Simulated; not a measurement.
Values for one crystal, relaxed and computed with an electronic-structure code at the r²SCAN level (PAW); other levels are named.

Volume per atom: 17.52 Å³
Band gap: 1.10 eV (indirect)
Formation energy from the elements (no fitted shifts): -0.73 eV/atom
Valence-band maximum: on the K–Γ line, 83 % of the way from K
HSE06 gap on the r²SCAN cell: 1.19 eV
Conduction-band minimum: at X (3 equivalent valleys)
Hole effective mass with spin–orbit coupling, taken at Γ rather than at the maximum named above, band 2 of the 2 that meet there: 0.25 along [100], 0.16 along [110], 0.16 along [111] (mₑ)

Problem. Pick the material that matches.
A. GaN, NiAs type
B. Li3Sb, Fm-3m (Li on 4b, Li on 8c, Sb on 4a)
C. Cs2HgF4, I4/mmm (Cs on 4e, Hg on 2a, F on 4e, F on 4c)
D. KRb2RhF6, Fm-3m (K on 4b, Rb on 8c, Rh on 4a, F on 24e)

Solution. B, Li3Sb, Fm-3m (Li on 4b, Li on 8c, Sb on 4a)

The workflow started from a Materials Project entry (that database holds measured and hypothetical structures alike); the Crystallography Open Database files this formula in space group No. 225, but the cells were not matched. Its standing as an ambient phase is unchecked. Symmetry was held in the r²SCAN relaxation; its stability against distortions is not shown here. The references are the lowest solids computed at this level, not always the standard phases. Spin–orbit coupling is left out wherever it is not named.

Potentials: the later of the program's two PAW sets.
